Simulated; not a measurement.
A starting guess for Si₂Ni:

```
CELL_PARAMETERS angstrom
     -2.74697     2.74697     2.21031
      2.74697    -2.74697     2.21031
      2.74697     2.74697    -2.21031
ATOMIC_POSITIONS crystal
  Si 0.65800 0.15800 0.81600
  Si 0.84200 0.65800 0.50000
  Si 0.15800 0.34200 0.50000
  Si 0.34200 0.84200 0.18400
  Ni 0.25000 0.25000 0.00000
  Ni 0.75000 0.75000 0.00000
```
Starting moments (μB, in the order of the atoms Si Si Si Si Ni Ni): 0.0 0.0 0.0 0.0 2.0 2.0.

Question: What pressure and largest force component does the unnamed program at the PBE level (PAW) find here?

Answer: 25.9 GPa and 0.40 eV/Å.

Question: Cell and atoms are relaxed under the start's symmetry. What changes?

Answer: The volume grows by 12.9 % and the energy changes by -157 meV/atom; space group I4/mcm. Structure at the end of this first relaxation, on a coarse k-mesh:
```
CELL_PARAMETERS angstrom
     -2.77242     2.77242     2.44882
      2.77242    -2.77242     2.44882
      2.77242     2.77242    -2.44882
ATOMIC_POSITIONS crystal
  Si 0.65491 0.15491 0.80981
  Si 0.84509 0.65491 0.50000
  Si 0.15491 0.34509 0.50000
  Si 0.34509 0.84509 0.19019
  Ni 0.25000 0.25000 0.00000
  Ni 0.75000 0.75000 0.00000
```

A made-up cell: these elements were put on the sites of a structure type; neither database checked (COD, Materials Project) lists it. It is not the phase usual at ambient conditions (space group No. 225). The cell was relaxed with PBE under the symmetry of its start; whether a distortion lowers the energy is not shown. The workflow began spin-polarised and lost its moments.

Potentials: the later of the program's two PAW sets.
